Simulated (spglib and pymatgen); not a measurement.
The cell below is in an arbitrary setting: basis, origin, orientation and order of atoms are not standard.

```cif
data_O4Sn2
_chemical_formula_sum 'O4 Sn2'
_space_group_name_H-M_alt 'P 1'
_space_group_IT_number 1
_cell_length_a 7.55725
_cell_length_b 5.84697
_cell_length_c 5.78173
_cell_angle_alpha 108.101
_cell_angle_beta 40.088
_cell_angle_gamma 72.646
loop_
_space_group_symop_operation_xyz
  'x, y, z'
loop_
_atom_site_label
_atom_site_type_symbol
_atom_site_fract_x
_atom_site_fract_y
_atom_site_fract_z
_atom_site_occupancy
O1 O 0.31418 0.30697 0.56412 1
O2 O 0.23048 0.89067 0.73152 1
O3 O 0.37256 0.89067 0.08944 1
O4 O 0.45626 0.30697 0.92204 1
Sn1 Sn 0.84337 0.59882 0.82678 1
Sn2 Sn 0.34337 0.59882 0.82678 1
```

Question: Determine the space group and list the independent atoms.

Answer: Orthorhombic, point group mmm, Pearson symbol oP6; the primitive cell holds 6 atoms. Sites, in one of the equivalent choices of origin:

Space group Pnnm (No. 58); a = 4.7880 Å, b = 4.8666 Å, c = 3.2409 Å, α = 90.00°, β = 90.00°, γ = 90.00°

```csv
atom,site,symmetry,x,y,z
Sn,2a,..2/m,0.0000,0.0000,0.0000
O,4g,..m,0.2918,0.3210,0.0000
```

Structure: Materials Project mp-550172, relaxed with DFT. Worked out with spglib and pymatgen to 0.01 Å.
